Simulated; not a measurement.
Input:

Fe$_{3}$Ge:
```cif
data_Fe6Ge2
_chemical_formula_sum 'Fe6 Ge2'
_space_group_name_H-M_alt 'P 1'
_space_group_IT_number 1
_cell_length_a 5.17514
_cell_length_b 5.17514
_cell_length_c 4.22712
_cell_angle_alpha 90.000
_cell_angle_beta 90.000
_cell_angle_gamma 120.000
loop_
_space_group_symop_operation_xyz
  'x, y, z'
loop_
_atom_site_label
_atom_site_type_symbol
_atom_site_fract_x
_atom_site_fract_y
_atom_site_fract_z
_atom_site_occupancy
Fe1 Fe 0.83927 0.67855 0.25000 1
Fe2 Fe 0.16073 0.32145 0.75000 1
Fe3 Fe 0.16073 0.83927 0.75000 1
Fe4 Fe 0.83927 0.16073 0.25000 1
Fe5 Fe 0.32145 0.16073 0.25000 1
Fe6 Fe 0.67855 0.83927 0.75000 1
Ge1 Ge 0.33333 0.66667 0.25000 1
Ge2 Ge 0.66667 0.33333 0.75000 1
```
The run is spin-polarised.

This is the r²SCAN-relaxed structure.

Problem. All from the unnamed program at the r²SCAN level (PAW), unless another level is named. Predict the magnetic order.

Solution. ferromagnetic.

Problem. And the Bader charges?

Solution. Fe +0.16, Ge -0.47 e.

Space group P6_3/mmc. The first step of the workflow began from a Materials Project structure, measured or hypothetical; the Crystallography Open Database files this formula in space group No. 194, but the cells were not matched. Whether it is the stable phase at ambient conditions was not checked. The cell was relaxed with r²SCAN under the symmetry of its start; whether a distortion lowers the energy is not shown. Spin order of the final state: ferromagnetic, chosen from 3 collinear starts compared on coarse meshes (ties went to the first, and starts can fall back to one state), not a proven ground state. Other orbital occupations within this spin state were not tried. For itinerant 3d metals, meta-GGAs of the SCAN family and hybrids are commonly reported to give too large moments.

Potentials: the later of the program's two PAW sets.
